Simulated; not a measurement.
Starting cell, PbI2 (CdI2 type):

```
CELL_PARAMETERS angstrom
      4.43966     0.00000     0.00000
     -2.21983     3.84486     0.00000
      0.00000     0.00000     6.74199
ATOMIC_POSITIONS crystal
  Pb 0.00000 0.00000 0.00000
  I  0.33333 0.66667 0.28024
  I  0.66667 0.33333 0.71976
```

Two-dimensional scan of atom 3 (I, nearest neighbour Pb at 3.184 Å; its periodic images, 4.4 Å or more away, move with it): u runs along (1.000, 0.000, 0.000), v along (0.000, 0.000, 1.000) (Cartesian). Cell and other atoms are fixed.

Method: PBEsol-D3(BJ) (plane waves to 420 eV, PAW, scalar-relativistic). k mesh 7×7×4 (Γ-centred), Fermi-Dirac smearing 0.05 eV. Energies are smeared free energies. PbI2 was relaxed with its symmetry unable to fall. Spin-orbit coupling is left out, though I and Pb are heavy. The PAW data are the program's earlier set. ΔE is measured from the undisplaced structure. Axes are in Å.

| ΔE (meV/cell) | u = -0.800 | u = -0.400 | u = 0.000 | u = 0.400 | u = 0.800 |
|---|---|---|---|---|---|
| v = -0.800 | 1381 | [?] | 932 | [?] | 1381 |
| v = -0.400 | 626 | 364 | 276 | 364 | 626 |
| v = 0.000 | 686 | 168 | 0 | 168 | 686 |
| v = 0.400 | [?] | 725 | 336 | 725 | [?] |
| v = 0.800 | 4937 | 2151 | 1358 | 2151 | 4937 |

Task: What belongs in the gaps?

Result: 
- v = -0.800, u = -0.400: 1046
- v = -0.800, u = 0.400: 1046
- v = 0.400, u = -0.800: 1994
- v = 0.400, u = 0.800: 1994

(A displaced cell: forces are minus the slopes of the energy, force constants its curvatures, and phonons follow from these.)
